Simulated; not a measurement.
**Structure search for TaI₃**

Computed with an electronic-structure code, DFT PBE, scalar-relativistic, plane waves, PAW. All cells share a 420 eV cutoff and Γ-centred k meshes spaced at most about 0.3 Å⁻¹ (about 0.25 or finer for metals, 2π included). No spin polarisation.

The zero of energy is the elements' standard structures at the same level; no fitted shifts are applied.

Temperature and zero-point effects are left out. Larger cells and other orderings weren't all tried, so the list isn't exhaustive. For metals, differences of a few meV/atom aren't resolved. No dispersion correction is applied, so the spacing and binding between layers, chains or molecules are poorly described (Cmcm, P-6m2, P2_1/m), and this can change margins and order among such cells. These runs have no spin–orbit coupling, which can matter for I and Ta. The reference form of I is held partly by dispersion forces, which this level lacks.

Invented guesses were relaxed alike, and ends that match in structure were merged. ΔE counts from the first row. Coordination counts I atoms around Ta (those within 1.25 times the shortest such distance or 1.15 times the sum of covalent radii; a plus sign parts nearer from farther groups). The ends were matched against large subsets of the Crystallography Open Database and the Materials Project, so a missing match doesn't prove that a structure is unreported.

| # | reached from | type and space group | atoms | Å³/atom | coordination | ΔE (meV/atom) | gap on mesh (eV) | in databases |
| --- | --- | --- | --- | --- | --- | --- | --- | --- |
| 1 | Zr3Co type (Cmcm) | Cmcm (No. 63) | 8 | 42.3 | Ta 6 | 0 | 0.00 | no match |
| 2 | random cell | P-6m2 (No. 187) | 4 | 56.6 | Ta 6 | 7 | 0.00 | no match |
| 3 | ZrSe3 type (P2_1/m) | P2_1/m (No. 11) | 8 | 41.4 | Ta 6 | 8 | 0.00 | no match |
| 4 | MoF3 type (R-3c) | AlF3, R-3c (No. 167) | 8 | 34.2 | Ta 6 | 48 | 0.00 | no match |
| 5 | perovskite family, tilts a0a0c+ | P4/mbm (No. 127) | 8 | 40.7 | Ta 6 | 161 | 0.00 | no match |
| 6 | BiF3 (D0_3) type (Fm-3m) | BiF3 (D0_3), Fm-3m (No. 225) | 4 | 26.9 | Ta 8+6 | 1111 | 0.00 | no match |
| 7 | A15 type (Pm-3n) | Pm-3n (No. 223) | 8 | 29.3 | Ta 12 | 1347 | 0.00 | no match |

The lowest: Space group Cmcm (No. 63), orthorhombic, a = 3.593 Å, b = 14.898 Å, c = 12.656 Å. Ta has 6 I at 2.81 Å and 2 Ta at 3.59 Å; I on a site of symmetry m is surrounded by 2 Ta at 2.81 Å; I on a site of symmetry m2m is surrounded by 2 Ta at 2.81 Å. Its energy over the elements is −0.16 eV/atom. A negative formation energy is needed for stability but isn't enough: competing phases decide. An observed structure of this formula, if there is one, may be missing.

Space group Cmcm (No. 63). a = 3.593 Å, b = 14.898 Å, c = 12.656 Å, α = 90.00°, β = 90.00°, γ = 90.00°
| atom | site | symmetry | x | y | z |
| --- | --- | --- | --- | --- | --- |
| Ta | 4c | m2m | 0.5000 | 0.2036 | 0.7500 |
| I | 8f | m.. | 0.0000 | 0.1308 | 0.6023 |
| I | 4c | m2m | 0.0000 | 0.3490 | 0.7500 |

The second: Space group P-6m2 (No. 187), hexagonal, a = 8.527 Å, c = 3.594 Å. Around Ta lie 6 I at 2.81 Å and 2 Ta at 3.59 Å; around I lie 2 Ta at 2.81 Å. Counting I atoms around Ta, the first and the second both have Ta 6. Cells relaxed within their symmetry can be saddle points. Some candidate types were left out of the draw beforehand, so a known form may be missing.
